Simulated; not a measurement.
BeSe:
```cif
data_BeSe
_chemical_formula_sum 'Be1 Se1'
_space_group_name_H-M_alt 'P 1'
_space_group_IT_number 1
_cell_length_a 3.59306
_cell_length_b 3.59306
_cell_length_c 3.59306
_cell_angle_alpha 60.000
_cell_angle_beta 60.000
_cell_angle_gamma 60.000
loop_
_space_group_symop_operation_xyz
  'x, y, z'
loop_
_atom_site_label
_atom_site_type_symbol
_atom_site_fract_x
_atom_site_fract_y
_atom_site_fract_z
_atom_site_occupancy
Be1 Be 0.00000 0.00000 0.00000 1
Se1 Se 0.75000 0.75000 0.75000 1
```

Relaxed with LDA.

Question: Decompose the optical modes at the zone centre into irreducible representations, and say which are infrared and Raman allowed.

Answer: Point group -43m: Γ_opt = T2. Infrared: T2. Raman: T2.

Question: Assign frequencies (DFPT, LDA (plane waves, PAW); without the LO–TO term).

Answer: T2 522 cm⁻¹.

Space group F-43m (zinc blende). The cell was relaxed with LDA under the symmetry of its start.

Potentials: the earlier of the program's two PAW sets. The files were generated under PBE; for other functionals the program regenerates the frozen cores, and for LDA and PBEsol the local potential too.
